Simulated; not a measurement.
**AcIn in the NaTl-type structure**

Level of theory: DFT, PBEsol, scalar-relativistic, no spin polarisation; plane waves to 600 eV with PAW datasets, Γ-centred 8×8×8 mesh, 0.05 eV Gaussian smearing. The datasets are the program's generated set soft_2.

```
Ac In
1.0
     0.00000    4.01765    4.01765
     4.01765    0.00000    4.01765
     4.01765    4.01765    0.00000
Ac In
2 2
Cartesian
  6.0265 6.0265 6.0265
  4.0176 4.0176 4.0176
  0.0000 0.0000 0.0000
  2.0088 2.0088 2.0088
```

This is a trial structure made by placing the elements on a prototype's sites, so it needn't be the stable form.

Question: Which orbitals carry the states at the Fermi level, and how many states are there?

Answer: Within 0.1 eV of it: Ac 6d 67 %, In 5p 20 % (shares among the projected shells; no valence p shell of Ac is among them). The density of states at the Fermi level is about 6 states/eV per cell, averaged over 0.3 eV.

Density of states (tetrahedra, averaged over 0.4 eV; states/eV per cell of 4 atoms; energy in eV from the Fermi level; projections on Löwdin-orthogonalised atomic orbitals, summed over sites):

```tsv
E	total	Ac 5f	Ac 6d	In 5p	In 5s	Ac 7s
-7.65	0.0	0.0	0.0	0.0	0.0	0.0
-7.25	0.2	0.0	0.0	0.0	0.1	0.1
-6.85	0.4	0.0	0.0	0.0	0.2	0.2
-6.45	0.8	0.0	0.1	0.1	0.4	0.2
-6.05	1.5	0.0	0.2	0.2	0.8	0.2
-5.65	2.1	0.1	0.5	0.3	1.1	0.1
-5.25	1.0	0.0	0.3	0.1	0.4	0.0
-4.85	2.1	0.1	0.6	0.4	0.9	0.1
-4.45	0.9	0.1	0.3	0.1	0.4	0.0
-4.05	0.5	0.0	0.1	0.1	0.2	0.0
-3.65	0.3	0.0	0.1	0.0	0.1	0.0
-3.25	0.1	0.0	0.0	0.0	0.1	0.0
-2.85	0.1	0.0	0.0	0.0	0.0	0.0
-2.45	2.9	0.1	0.8	1.3	0.1	0.4
-2.05	4.2	0.2	1.8	1.8	0.1	0.2
-1.65	2.3	0.2	0.9	1.1	0.0	0.1
-1.25	1.0	0.1	0.4	0.4	0.1	0.1
-0.85	2.2	0.2	0.9	0.6	0.2	0.2
-0.45	3.8	0.2	2.1	0.7	0.3	0.4
-0.05	5.8	0.4	3.8	1.1	0.1	0.2
0.35	4.7	0.4	2.9	0.9	0.2	0.2
0.75	3.9	0.4	2.3	0.6	0.3	0.2
1.15	3.9	0.4	2.4	0.5	0.3	0.1
1.55	5.1	0.8	3.0	0.6	0.3	0.1
1.95	3.2	0.8	1.6	0.5	0.1	0.1
2.35	4.5	1.8	1.5	0.7	0.2	0.2
2.75	5.1	2.4	1.4	0.8	0.2	0.1
3.15	6.5	3.7	1.4	1.0	0.1	0.1
3.55	7.2	4.3	1.3	1.1	0.1	0.1
3.95	8.6	6.2	1.1	0.9	0.1	0.1
4.35	6.3	5.0	0.7	0.3	0.1	0.1
4.75	6.9	5.6	0.6	0.1	0.3	0.1
5.15	7.0	5.8	0.4	0.1	0.6	0.1
5.55	11.6	8.1	1.7	0.8	0.5	0.2
5.95	19.3	13.9	3.0	1.6	0.2	0.3
```

 Scalar-relativistic only: spin–orbit splittings of the heavy atoms' levels are missing. A displaced or strained copy of the relaxed cell lay 0.6 meV/atom lower, so on this mesh the structure isn't a minimum; in a metal a finer mesh can change so small a difference.

Time and hardware: of two timed runs behind this (PBEsol single point; inputs of 4 atoms), the shorter took 21 s of wall time and the longer 39 s, on 4 threads (processor not recorded). The program was a development build.
